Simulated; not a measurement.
**Is this LiAl3B5 stable against decomposition?**

These are results of an electronic-structure code, DFT PBE, scalar-relativistic, plane waves, PAW, not measurements. All cells share a 420 eV cutoff and Γ-centred k meshes spaced at most about 0.3 Å⁻¹ (about 0.25 or finer for metals, 2π included). No spin polarisation.

Energies over the elements count from the elements' standard structures at the same level, with no fitted energy shifts.

These are static total energies at zero pressure.

The competitors are the elements and 11 reference phases of this chemical system (from databases or known types, among them Li2Al, Li3Al, Li3Al2, Li9Al4, LiAl, LiAl3, LiAlB14, LiB), relaxed at the same level; other known phases may be missing.

The candidate was reached from: Lu3Ga5Ni type (P-62m).

```
CELL_PARAMETERS angstrom
5.54973 0.00000 0.00000
-2.77487 4.80621 0.00000
0.00000 0.00000 3.20558
ATOMIC_POSITIONS crystal
Li 0.00000 0.00000 0.50000
Al 0.60382 0.00000 0.50000
Al 0.39618 0.39618 0.50000
Al 0.00000 0.60382 0.50000
B 0.33662 0.00000 0.00000
B 0.00000 0.33662 0.00000
B 0.66667 0.33333 0.00000
B 0.33333 0.66667 0.00000
B 0.66338 0.66338 0.00000
```

Q: Is it stable, and against what?

A: Not stable. Its formation energy is 0.417 eV/atom. The lowest competing mixture at this composition is this:

| phase | space group | source | share of atoms | ΔE_f (eV/atom) |
| --- | --- | --- | --- | --- |
| Al | - | element | 0.3131 | 0.000 |
| LiB3 | P4/mbm (No. 127) | Materials Project | 0.3636 | -0.243 |
| LiAlB14 | Imma (No. 74) | Materials Project | 0.3232 | -0.168 |

The mixture lies at -0.143 eV/atom, and the candidate lies 0.56 eV/atom above it. The candidate matches no cell in the subsets of the Crystallography Open Database and the Materials Project at hand. A phase this far over the hull is unlikely to be made. It holds B–B nets (shortest 1.84 Å).
